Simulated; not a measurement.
FGe:
```
CELL_PARAMETERS angstrom
      4.28452     0.00000     0.00000
     -2.14226     3.71050     0.00000
      0.00000     0.00000    35.00000
ATOMIC_POSITIONS crystal
  Ge 0.33333 0.66667 0.49164
  Ge 0.66667 0.33333 0.50836
  F  0.33333 0.66667 0.44103
  F  0.66667 0.33333 0.55897
```
The layer is periodic in x and y and isolated along z.

Relaxed with PBE.

Task: All from DFT-PBE with PAW potentials, unless another level is named. Give the electronic character.

Result: zero-gap semimetal without spin–orbit coupling: the valence and conduction bands touch at Γ.

Task: Give the gap with spin–orbit coupling.

Result: about 0.11 eV on the mesh and path.

Task: Give the work function.

Result: 7.05 eV.

Space group P-3m1 (capped honeycomb (chair)-type). The layer was typed in or built on a layer type; whether it exists free-standing was not checked. The PBE relaxation kept the symmetry of its start; whether a distortion lowers the energy is not shown. The bands touch at Γ in a degenerate pair, which spin–orbit coupling splits. The order of bands near the Fermi level can depend on the functional. Spin–orbit coupling is left out wherever it is not named.

Potentials: the later of the program's two PAW sets.
